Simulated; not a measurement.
# Reading a calculation: FrBr (zincblende structure)

Level of theory: DFT, PBE, scalar-relativistic, no spin polarisation; plane waves to 600 eV with PAW datasets, 6×6×6 k-mesh, Gaussian smearing of 0.05 eV. The datasets are the program's generated set soft_2.

The structure was built from a prototype; whether the compound forms in it isn't claimed.

The relaxed structure (symmetry read at 0.01 Å). The structure is cubic, space group F-43m (No. 216). The conventional cell has a = 8.357 Å, b = 8.357 Å, c = 8.357 Å, α = 90.00°, β = 90.00°, γ = 90.00°. Around Fr (site symmetry -43m) lie 4 Br at 3.62 Å. Around Br (site symmetry -43m) lie 4 Fr at 3.62 Å. (Shells end 15 % past the nearest neighbour.)

Results at this level of theory:

```
Volume                                                : 72.94 Å³/atom
Band gap                                              : 3.63 eV
Smallest direct gap                                   : 3.85 eV
Bader charges                                         : Fr 0.84; Br -0.84 e
Formation energy from the elements (0 K, uncorrected) : -1.65 eV/atom
Bulk modulus (Birch–Murnaghan)                        : 6.6 GPa
Pressure derivative B0′                               : 4.9
Shear modulus (Hill)                                  : 0.8 GPa
Young's modulus                                       : 2.2 GPa
Poisson's ratio                                       : 0.45
Elastically stable                                    : barely (least eigenvalue 0.6 GPa), so the shear moduli are uncertain
```

Should it be a metal or an insulator?

Formal charges Fr⁺, Br⁻ balance and leave closed shells on every ion, so a band insulator is expected, and the gap is 3.63 eV.

It is indirect: 3.63 eV, against 3.85 eV for the smallest direct gap. Within 0.6 eV of the edges the projected states are 96 % Br 4p at the top of the valence band and 89 % Fr 7s at the bottom of the conduction band. Crossing the gap moves an electron from the anion's filled p shell to the metal's empty orbitals, as in ionic insulators.

How ionic is it?

Bader charges against formal ones: Fr +0.84 (+1), Br −0.84 (−1). The cations give up 84 % of the formal charge; Bader charges stay under formal ones because the anions' density reaches into the cations' basins, though a share this high marks a strongly ionic bond.

How stiff is it, in energy terms?

B0·V0 = 6.6 GPa × 72.97 Å³ = 3.03 eV/atom sets the scale: near the minimum ΔE ≈ ½ B0 V0 x², with x = V/V0 − 1, and a pressure of 0.07 GPa squeezes the volume by about 1 %. At the ends of the curve: x = −5.5 % predicts 4.6 meV/atom and the run gives 5.2; x = +10.0 % predicts 15.0 meV/atom and the run gives 12.5. Compression costs more and expansion less than the parabola says, since the crystal stiffens as it shrinks; B0′ measures that.

Which Debye temperature follows from the elastic moduli?

K = 6.7 GPa and G = 0.8 GPa (Hill). With a density of 3.448 g/cm³ (mean mass 151.5 u, 72.94 Å³/atom), K = 6.66 and G = 0.75 GPa from the unrounded constants, v_l = √((K + 4G/3)/ρ) = 1490 m/s and v_t = √(G/ρ) = 470 m/s. The mean [(1/v_l³ + 2/v_t³)/3]^(−1/3) is 530 m/s, and θ_D = (ħ/k_B)(6π²/V)^(1/3) v_m ≈ 38 K, with V the volume an atom.

Semilocal functionals underestimate band gaps, commonly by a third or more. These numbers lack spin–orbit coupling. The program warned that the potential is rough where the density is thin (voids or gaps), so long spacings are poorly fixed.

Wall-clock times with 2 atoms in the input, where recorded: PBE single point (8 runs), 5.6 to 44 s each; PBE elastic-constant run, 1.8 min. They ran on 2 threads (processor not recorded). Launch command: `dft run input.yaml --threads 2 --pin off --max-ram 3072MiB --backend cpu --events-out ev --progress --plain --runs-dir out`. This isn't a like-for-like benchmark. The program was a development build.
